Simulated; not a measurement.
In PBEsol (plane waves, PAW), B2O3 in the trigonal phase (P3_121; B on 6c, O on 6c, O on 3a) relaxes to a = 4.348 Å, c = 8.369 Å. B has 3 nearest neighbours from 1.37 Å (trigonal planar); O on 6c has 2 nearest neighbours from 1.37 Å (bent); O on 3a has 2 nearest neighbours from 1.37 Å (bent). Its formation energy from the elements is -2.39 eV/atom, with no fitted shifts.

It is gapped at this level: 6.37 eV (indirect). The screened hybrid HSE06 puts the gap at 8.45 eV. The electron mass is 1.6 mₑ (isotropic).

The bulk modulus is 35.1 GPa. The relaxed-ion elastic constants in GPa are C11 = 159, C12 = 41.6, C13 = 5.2, C14 = -10.4, C33 = 49.8, C44 = 41.5. The elastic constants imply a Debye temperature near 664 K. Perturbation theory gives ε∞ = 2.90 (xx = yy), 2.85 (zz). Letting the ions move raises it to ε0 = 5.57 (xx = yy), 5.30 (zz). Born charges are B +2.48, O -1.66 to -1.64 e. The phonon dispersion is stable (no imaginary branch). Without the LO–TO term the highest mode at Γ lies at 43.62 THz.

The first step of the workflow began from a Materials Project structure, measured or hypothetical; the Crystallography Open Database files this formula in space group No. 152, but the cells were not matched. Whether it is the stable phase at ambient conditions was not checked. The PBEsol relaxation kept the symmetry of its start. The references are the lowest solids computed at this level, not always the standard phases (solids in place of the gases).

Potentials: the earlier of the program's two PAW sets. The files were generated under PBE; for other functionals the program regenerates the frozen cores, and for LDA and PBEsol the local potential too.
